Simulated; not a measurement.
Input:

BiIO:
Space group P4/nmm, origin choice 1 (No. 129); a = b = 4.032 Å, c = 10.360 Å, α = β = γ = 90.00°

| atom | site | symmetry | x | y | z |
|---|---|---|---|---|---|
| Bi | 2c | 4mm | 0.5000 | 0.0000 | 0.1194 |
| O | 2a | -4m2 | 0.0000 | 0.0000 | 0.0000 |
| I | 2c | 4mm | 0.0000 | 0.5000 | 0.3005 |

This is the PBE-relaxed structure.

Q: All from PBE (plane waves, PAW), unless another level is named. Predict the smallest direct gap on the standard path.

A: 1.87 eV.

Q: What about the band gap?

A: 1.50 eV (indirect).

Q: And the electron effective mass?

A: 0.18, 0.18, 15 mₑ (principal values).

Q: Next, the weight of the valence-edge state by species (Voronoi cells)?

A: I 95 %, Bi 4 %.

Q: Next, the conduction-band minimum?

A: at Γ.

Q: Predict the weight of the conduction-edge state by species (Voronoi cells).

A: Bi 60 %, O 25 %, I 16 %.

The workflow started from an entry of the Crystallography Open Database (COD, 295 K). Whether it is the stable phase at ambient conditions was not checked. The PBE relaxation kept the symmetry of its start; whether a distortion lowers the energy is not shown. The volume lies over 15 % above that of the usual cell of this phase: another minimum, or an error of the functional. A crystal of weakly bound layers computed without a dispersion correction: the cell and the soft elastic constants depend strongly on that. Spin–orbit coupling is left out wherever it is not named.

Potentials: the later of the program's two PAW sets.
